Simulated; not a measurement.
BaGaSnH (space group P3m1)

```
CELL_PARAMETERS angstrom
      4.54414     0.00000     0.00000
     -2.27207     3.93534     0.00000
      0.00000     0.00000     5.32118
ATOMIC_POSITIONS crystal
  Ba 0.33333 0.66667 0.99641
  Ga 0.00000 0.00000 0.41499
  Sn 0.66667 0.33333 0.53942
  H  0.00000 0.00000 0.09288
```

The slice is a (-1 1 0 2) plane (indices of the conventional cell) through the point (0.667, 0.333, 0.539) (fractional), spanned by u = [110] and v = [1 -1 1] in vectors of this cell: u (4.54 Å) and v (9.50 Å, at 90° to u). It covers one period; positions are fractions (u, v).

Level of theory: r2SCAN+rVV10 (plane waves to 500 eV, PAW, scalar-relativistic). k mesh 8×8×6. Near the nuclei the fields are pseudised (PAW); where an atom keeps semicore shells as valence, they peak there. BaGaSnH was relaxed with its symmetry unable to fall.

### Question
Sketch the valence electron density on this plane as a map.

### Answer
```
v \ u  0.00  0.18  0.36  0.55  0.73  0.91
-----  ----  ----  ----  ----  ----  ----
0.92    0.1  -0.4  -0.3   0.0  -0.5  -0.1
0.83   -0.9  -0.8   0.1   1.3  -0.5  -0.9
0.75   -1.2  -1.1  -0.7  -0.4  -0.9  -1.2
0.67   -0.3  -0.8  -1.1  -1.1  -1.1  -0.4
0.58    0.0  -0.5  -1.4  -1.4  -1.0  -0.1
0.50   -0.6  -1.1  -1.5  -1.5  -1.4  -0.8
0.42   -1.0  -1.3  -1.4  -1.3  -1.4  -1.1
0.33   -1.3  -1.4  -1.0  -0.9  -1.3  -1.3
0.25   -1.4  -1.4  -0.8  -0.6  -1.2  -1.4
0.17   -0.9  -1.1  -1.2  -1.1  -1.2  -0.9
0.08    0.1  -0.5  -1.2  -1.4  -0.9  -0.1
0.00    1.2   0.0  -0.8  -0.9  -0.6   0.9
```

Values: log₁₀ of the valence density in e/Å³. The scale is logarithmic, as a density can span decades between atoms and voids.
